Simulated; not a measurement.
CuCl (zinc blende): values from a third-order Birch-Murnaghan fit to a volume scan beside measured ones. Computed values: r2SCAN (plane waves to 500 eV, PAW, scalar-relativistic). CuCl is run without spin polarisation. CuCl was relaxed with its symmetry unable to fall.

```csv
quantity,reference,kind,r2SCAN,difference
Lattice constant a (Å),5.4093,measured at or taken to low temperature,5.357,-1.0 %
Bulk modulus B₀ (GPa),38.1,"measured, room temperature or unstated",56.9,+49.2 %
```

r2SCAN underestimates the lattice constant a by 1.0 %. So large a difference may also come from another phase or state, or from a fault of the measured row.

References as given in: arXiv:1206.3780; Abhijith M. Gopakumar, M. K. Gupta, R. Mittal et al., Physical Chemistry Chemical Physics (2017), arXiv:1612.07068. Values not taken to low temperature hold thermal and zero-point shifts that a static calculation lacks, so small differences there are no errors of the method.

(A scan under strain: stresses follow from slopes of the energy per volume, elastic moduli from its curvatures.)
